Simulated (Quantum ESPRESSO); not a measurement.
An isovalent swap in CaHCl: field gradients

Host, cell and atoms relaxed with PBE and no dispersion term (field gradients by the PAW reconstruction of the field gradient on a scalar-relativistic PBE ground state (a modified build of Quantum ESPRESSO, JTH datasets), 30 Ha, k-mesh 6×6×3 through Γ):

```csv
site,site symmetry,Vzz (10²¹ V/m²),η_Q,∣C_Q∣ (MHz)
"Ca (atoms 1, 2)",4mm,1.39,0.00,1.37 (⁴³Ca)
"H (atoms 3, 4)",-4m2,under 0.2,–,under 0.013 (²H)
"Cl (atoms 5, 6)",4mm,-2.74,0.00,5.41 (³⁵Cl)
```

Its cell: a = 3.745 Å, b = 3.745 Å, c = 7.719 Å, α = 90.00°, β = 90.00°, γ = 90.00°.

Changed cell (atom 1 is the new one; 30 Ha, k-mesh 6×6×4 through Γ):

```
CELL_PARAMETERS angstrom
      3.52805     0.00000     0.00000
      0.00000     3.52805     0.00000
      0.00000     0.00000     8.54790
ATOMIC_POSITIONS crystal
  Mg 0.00000 0.50000 0.86003
  Ca 0.50000 0.00000 0.15008
  H  0.50000 0.50000 0.99032
  H  0.00000 0.00000 0.99032
  Cl 0.50000 0.00000 0.71038
  Cl 0.00000 0.50000 0.29887
```
The cell was made here from a computed Materials Project entry: one of 2 Ca replaced by Mg, cell and atoms relaxed (PBE without dispersion, pw.x of Quantum ESPRESSO, symmetry kept). The parent is CaHCl in P4/nmm; whether this form has been observed was not checked. The swapped cell is a model, not a known phase. Stability against distortions was not tested. The layers lie 3.5 Å apart; this gap hangs on dispersion, and neither it nor the stacking was checked against the measured crystal.

Quadrupole moments taken as inputs (sizes, barn, from the tables of PySCF and pymatgen): ⁴³Ca 0.0408, ²H 0.00286, ³⁵Cl 0.0817, ²⁵Mg 0.199.

Convention: |Vzz| is the largest principal value, η_Q = (Vxx − Vyy)/Vzz, |C_Q| = |eQVzz/h|. Cores are frozen. Against all-electron runs on small test molecules, this scheme's |Vzz| missed by −3 to −9 % on Cl. Mg, Ca had no test against all-electron runs. The structure is static (0 K, no zero-point motion).

### Question
What do the sites of the changed cell show?

### Answer
```tsv
site	distance to atom 1 (Å)	Vzz (10²¹ V/m²)	η_Q	∣C_Q∣ (MHz)
Mg (atom 1)	–	0.67	0.00	3.24
Ca (atom 2)	3.52	1.26	0.00	1.24
H (atoms 3, 4)	2.09	under 0.2	–	under 0.013
Cl1 (atom 5)	2.80	-4.73	0.00	9.34
Cl2 (atom 6)	3.75	-1.34	0.00	2.65
```
The swap repeats in every cell, so this is an ordered compound and not a dilute impurity.
